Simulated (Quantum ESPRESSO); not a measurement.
# Quadrupole interaction in KNa(BH₄)₂

```yaml
crystal:
  lattice:
    - [2.29939, 1.32755, 6.98955]
    - [-2.29939, 1.32755, 6.98955]
    - [0.00000, -2.65510, 6.98955]
  atoms:
    - { symbol: K, position: [0.50000, 0.50000, 0.50000] }
    - { symbol: Na, position: [0.00000, 0.00000, 0.00000] }
    - { symbol: B, position: [0.73866, 0.73866, 0.73866] }
    - { symbol: B, position: [0.26134, 0.26134, 0.26134] }
    - { symbol: H, position: [0.68032, 0.68032, 0.68032] }
    - { symbol: H, position: [0.31968, 0.31968, 0.31968] }
    - { symbol: H, position: [0.46821, 0.90397, 0.90397] }
    - { symbol: H, position: [0.53179, 0.09603, 0.09603] }
    - { symbol: H, position: [0.90397, 0.46821, 0.90397] }
    - { symbol: H, position: [0.09603, 0.53179, 0.09603] }
    - { symbol: H, position: [0.90397, 0.90397, 0.46821] }
    - { symbol: H, position: [0.09603, 0.09603, 0.53179] }
```
The geometry is a computed Materials Project entry, not a measured one. It is KNa(BH4)2 in R-3m; whether this form has been observed was not checked. Stability against distortions was not tested.

Computed: field gradients by PBE PAW (JTH datasets; density from pw.x of a modified build of Quantum ESPRESSO, gradients reconstructed from it by a script), 30 Ha, k-mesh 6×6×6 through Γ.

| site | site symmetry | Vzz (a.u.) | η_Q | ∣C_Q∣ (MHz) |
|---|---|---|---|---|
| K (atom 1) | -3m | under 0.02 | – | under 0.27 (³⁹K) |
| Na (atom 2) | -3m | under 0.02 | – | under 0.49 (²³Na) |
| B (atoms 3, 4) | 3m | -0.026 | 0.00 | 0.25 (¹¹B) |
| H1 (atoms 5, 6) | 3m | 0.181 | 0.00 | 0.12 (²H) |
| H2 (atoms 7, 8, 9, 10, 11, 12) | m | 0.176 | 0.02 | 0.12 (²H) |

Quadrupole moments taken as inputs (sizes, barn, from the tables of PySCF and pymatgen): ³⁹K 0.0585, ²³Na 0.104, ¹¹B 0.0406, ²H 0.00286.

Principal values are ordered |Vxx| ≤ |Vyy| ≤ |Vzz|, η = (Vxx − Vyy)/Vzz, and C_Q = eQVzz/h is given by its size. Cores are frozen. Against all-electron runs on small test molecules, this scheme's |Vzz| missed by +19 % on B, −3 to +1 % on H. The structure is static (0 K, no zero-point motion).
